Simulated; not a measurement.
A run. Input:

Input:
```yaml
crystal:
  lattice:
    - [1.3953787725, -5.2906709826, 0.0]
    - [1.3953787725, 5.2906709826, 0.0]
    - [0.0, 0.0, 4.487850527]
  atoms:
    - { symbol: Ag, position: [0.6611999061, 0.3388000939, 0.25] }
    - { symbol: Al, position: [0.9215489546, 0.0784510454, 0.25] }
    - { symbol: Ag, position: [0.3388000939, 0.6611999061, 0.75] }
    - { symbol: Al, position: [0.0784510454, 0.9215489546, 0.75] }
kpoints:
  mp_grid: { grid: [15, 15, 9] }
basis: { xc_grid: 2 }
hamiltonian:
  xc: pbesol
  pseudopotentials: { paw: { folder: ./paw }, kind: paw }
scf:
  occupations: { method: gaussian, width: 0.1 }
relax:
  f_tol: 0.002
  max_steps: 60
  cell: { stress_tol: 0.015 }
output: { eigenvalues: true }
```

Output (shortened):

```
Pseudopotential: Ag, paw, valence charge 19
Pseudopotential: Al, paw, valence charge 3
Functional definition: PBEsol
Crystal: 4 atoms, lattice volume = 66.263 Å³
Basis set: ecut = 420 eV, 1295 PW (Γ), exchange–correlation on 80×80×60 points (8 copies of the dense FFT grid, shifted against one another)
Bands: 27, of which v1, the nominal top of the filled ones, is band 22 counted from 1 (21 counted from 0)
Symmetry: 8 space group operations
Space group: Cmcm (ITA 63), of the structure as read, at distance tolerance 4.0e-5 Å
k-points: 320 of 2025
SCF 1 converged in 8 iterations: F = -16093.631682 eV  dr2 = 4.07e-8
relax step   1: F+E_penalty+E_count = -16093.63168180 eV  Δ(F+E_penalty+E_count) = +0.000e0 eV  max|allowed force component| = 7.552e-3 eV/Å  Δτ_max = 0.0000 Å  P = -0.015 GPa  Ω = 66.263 Å³  (8 SCF iters, dr2 threshold 1.00e-7 eV, accepted)
Crystal: 4 atoms, lattice volume = 66.245 Å³
SCF 2 converged in 4 iterations: F = -16093.632536 eV  dr2 = 2.19e-7
relax step   2: F+E_penalty+E_count = -16093.63253612 eV  Δ(F+E_penalty+E_count) = -8.543e-4 eV  max|allowed force component| = 5.974e-3 eV/Å  Δτ_max = 0.0018 Å  P = +0.006 GPa  Ω = 66.245 Å³  energy of the carried Pulay correction = +6.050e-6 eV  (4 SCF …
Crystal: 4 atoms, lattice volume = 66.221 Å³
Basis set: ecut = 420 eV, 1287 PW (Γ), exchange–correlation on 80×80×60 points (8 copies of the dense FFT grid, shifted against one another)
SCF 3 converged in 5 iterations: F = -16093.632900 eV  dr2 = 2.09e-8
relax step   3: F+E_penalty+E_count = -16093.63290039 eV  Δ(F+E_penalty+E_count) = -3.643e-4 eV  max|allowed force component| = 9.211e-3 eV/Å  Δτ_max = 0.0031 Å  P = +0.013 GPa  Ω = 66.221 Å³  energy of the carried Pulay correction = +1.445e-5 eV  (5 SCF …
Crystal: 4 atoms, lattice volume = 66.218 Å³
SCF 4 converged in 6 iterations: F = -16093.632923 eV  dr2 = 1.46e-9
relax step   4: F+E_penalty+E_count = -16093.63292293 eV  Δ(F+E_penalty+E_count) = -2.254e-5 eV  max|allowed force component| = 3.834e-2 eV/Å  Δτ_max = 0.0108 Å  P = -0.050 GPa  Ω = 66.218 Å³  energy of the carried Pulay correction = +1.552e-5 eV  (6 SCF …
Crystal: 4 atoms, lattice volume = 66.176 Å³
SCF 5 converged in 5 iterations: F = -16093.633176 eV  dr2 = 1.20e-8
relax step   5: F+E_penalty+E_count = -16093.63317619 eV  Δ(F+E_penalty+E_count) = -2.533e-4 eV  max|allowed force component| = 8.065e-3 eV/Å  Δτ_max = 0.0049 Å  P = +0.003 GPa  Ω = 66.176 Å³  energy of the carried Pulay correction = +2.967e-5 eV  (5 SCF …
Crystal: 4 atoms, lattice volume = 66.148 Å³
SCF 6 converged in 6 iterations: F = -16093.633212 eV  dr2 = 1.28e-9
relax step   6: F+E_penalty+E_count = -16093.63321168 eV  Δ(F+E_penalty+E_count) = -3.549e-5 eV  max|allowed force component| = 1.697e-3 eV/Å  Δτ_max = 0.0042 Å  P = +0.018 GPa  Ω = 66.148 Å³  energy of the carried Pulay correction = +3.938e-5 eV  (6 SCF …
Crystal: 4 atoms, lattice volume = 66.159 Å³
SCF 7 converged in 5 iterations: F = -16093.633217 eV  dr2 = 2.06e-10
relax step   7: F+E_penalty+E_count = -16093.63321719 eV  Δ(F+E_penalty+E_count) = -5.516e-6 eV  max|allowed force component| = 4.326e-4 eV/Å  Δτ_max = 0.0002 Å  P = -0.002 GPa  Ω = 66.159 Å³  energy of the carried Pulay correction = +3.562e-5 eV  (5 SCF …
Crystal: 4 atoms, lattice volume = 66.159 Å³
SCF 8 converged in 6 iterations: F = -16093.633198 eV  dr2 = 2.27e-13
relax step   8: F+E_penalty+E_count = -16093.63319842 eV  Δ(F+E_penalty+E_count) = +1.878e-5 eV  max|allowed force component| = 4.466e-4 eV/Å  Δτ_max = 0.0000 Å  P = -0.003 GPa  Ω = 66.159 Å³  stress off target by 1.32e-2 GPa  SCF on the basis re-selected at …
SCF converged after 6 iterations
Stability not checked: this state was not tested for a lower state beside it, because too few of the mixer's solves of this state at the end of the SCF gave a …
Free energy (F): -16093.633198 eV
Harris-Foulkes:  -16093.633198 eV  (|F-HF|=1.82e-12)
Internal energy: -16093.625560 eV  (E = F + TS)
E sigma→0 (E₀):  -16093.629379 eV
Entropy (-TS):   -0.007638 eV (-1.910 meV/atom)
Fermi energy:    13.452833 eV
--- Per-component energies (eV) ---
  E_band       = -609.656599
  E_kinetic    = 978.336578
  E_local      = -6006.555356  (includes V_loc(G=0)·N_el)
  E_nonlocal   = 87.864136
  E_hartree    = 2897.076124
  E_xc         = -391.593291
  E_vxc        = -461.405704  (∫ρ·V_xc dr)
  E_paw        = -8686.433438  (= ΣΔE_a)
  E_vpaw       = -1002.049237  (= ΣTr[D̂ρ^β])
  E_aug_tail   = 0.000724  (compensation charges beyond the density's cutoff)
  E_ewald      = -4973.004796
  E_core_change = 0.683758  (= ΣΔE_core)
  E_smearing   = -0.007638  (= −TS)
  E_closure    = 0.000000  (closes the sum)
  Σ components = -16093.633198   (vs F -16093.633198, Δ=0.00e0)
--- Forces (eV/Å), atoms counted from 1 ---
  atom   1  Ag     0.00000000     0.00044662     0.00000000
  atom   2  Al     0.00000000    -0.00026565     0.00000000
  atom   3  Ag     0.00000000    -0.00044662     0.00000000
  atom   4  Al     0.00000000     0.00026565     0.00000000
  max |Σ_I F_I| component: 0.00e0 eV/Å
--- Stress (GPa, compression-positive) ---
        0.001282       0.000000       0.000000
        0.000000      -0.013210       0.000000
        0.000000       0.000000       0.004082
  P = ⅓ Tr σ = -0.0026 GPa (-0.026 kbar)
--- Band table (eV; the first three rows and the last of 320) ---
  k-point 0: bands = ["-79.6666", "-79.6645", "-43.1677", "-43.1652", "-43.1552", "-43.1450", "-43.0686", "-43.0628", "2.9552", "5.7638", "6.5158", "6.8915", "7.0599", "7.6853", "8.1284", "8.3733", "8.4981", "8.6253", "8.7140", "9.7272", "10.3240", "10.3798", …
  k-point 1: bands = ["-79.6665", "-79.6645", "-43.1678", "-43.1656", "-43.1545", "-43.1452", "-43.0684", "-43.0630", "3.0500", "5.7716", "6.5084", "6.8684", "7.0957", "7.6334", "8.1623", "8.3602", "8.4776", "8.6429", "8.7258", "9.6463", "9.7915", "10.4605", …
  k-point 2: bands = ["-79.6663", "-79.6647", "-43.1680", "-43.1666", "-43.1530", "-43.1457", "-43.0679", "-43.0635", "3.3302", "5.7486", "6.4800", "6.7999", "7.2089", "7.5410", "8.1941", "8.3347", "8.4310", "8.6677", "8.6820", "8.7482", "9.9762", "10.5254", …
  k-point 319: bands = ["-79.6657", "-79.6653", "-43.1687", "-43.1686", "-43.1489", "-43.1474", "-43.0662", "-43.0652", "4.9920", "5.5449", "6.3649", "6.6047", "7.1946", "7.2318", "7.6151", "7.6909", "8.3565", "8.3767", "8.7179", "8.7226", "8.8528", "9.0283", …
--- Relaxed structure (7 steps of the walk, 7 accepted, 1 SCFs on fresh bases) ---
  F+E_penalty+E_count = -16093.63319842 eV   max|allowed force component| = 4.466e-4 eV/Å   (the final SCF, on the basis selected at the relaxed cell)
  cell:  # Å, volume = 66.1589 Å³
    - [1.4092418304536425, -5.230960708031377, 0.0]
    - [1.4092418304536425, 5.230960708031377, 0.0]
    - [0.0, 0.0, 4.487366647117157]
  atoms:
    - { symbol: Ag, position: [0.6624770779246905, 0.33752292207530943, 0.24999999999999997] }
    - { symbol: Al, position: [0.922746001993966, 0.07725399800603394, 0.24999999999999997] }
    - { symbol: Ag, position: [0.33752292207530943, 0.6624770779246905, 0.75] }
    - { symbol: Al, position: [0.07725399800603394, 0.922746001993966, 0.75] }
```

Cost: very roughly 6 core-minutes on shared cores.

The start of the workflow was typed in or built on a structure type; neither database checked (COD, Materials Project) lists it. Its standing as an ambient phase is unchecked. The PBEsol relaxation kept the symmetry of its start; its stability against distortions is not shown here. The run is not spin-polarised. Spin–orbit coupling is left out wherever it is not named.

Potentials: the earlier of the program's two PAW sets. The files were generated under PBE; for other functionals the program regenerates the frozen cores, and for LDA and PBEsol the local potential too.

The program is a plane-wave DFT code.
